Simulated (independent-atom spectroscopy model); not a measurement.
# X-ray reflectivity of CuO / Si

Calculated: specular X-ray reflectivity by Parratt recursion with Névot-Croce roughness and Henke factors; no beam divergence or background; θ is the grazing angle of incidence, not 2θ. Photon energy 8047.8 eV; layers from the top.

```csv
layer,density (g/cm³),thickness (nm),roughness of its top (nm)
CuO,6.1,1.75,0.13
Si,2.33,substrate,0.3
```

(θ (°), log₁₀ R): (0.100, -0.01), (0.150, -0.01), (0.200, -0.03), (0.250, -0.67), (0.300, -1.09), (0.350, -1.35), (0.400, -1.55), (0.450, -1.71), (0.500, -1.84), (0.550, -1.96), (0.600, -2.07), (0.650, -2.17), (0.700, -2.26), (0.750, -2.35), (0.800, -2.44), (0.850, -2.52), (0.900, -2.60), (0.950, -2.67), (1.000, -2.75), (1.050, -2.82), (1.100, -2.90), (1.150, -2.97), (1.200, -3.04), (1.250, -3.12), (1.300, -3.19), (1.350, -3.27), (1.400, -3.34), (1.450, -3.42), (1.500, -3.49), (1.550, -3.57), (1.600, -3.65), (1.650, -3.73), (1.700, -3.81), (1.750, -3.90), (1.800, -3.98), (1.850, -4.07), (1.900, -4.16), (1.950, -4.25), (2.000, -4.34), (2.050, -4.44)

The reflectivity stays below one half from 0.25° on. Away from its ends the grid shows no minima deeper than 0.02 in log₁₀ R, and log₁₀ R is -4.4 at 2.05°.
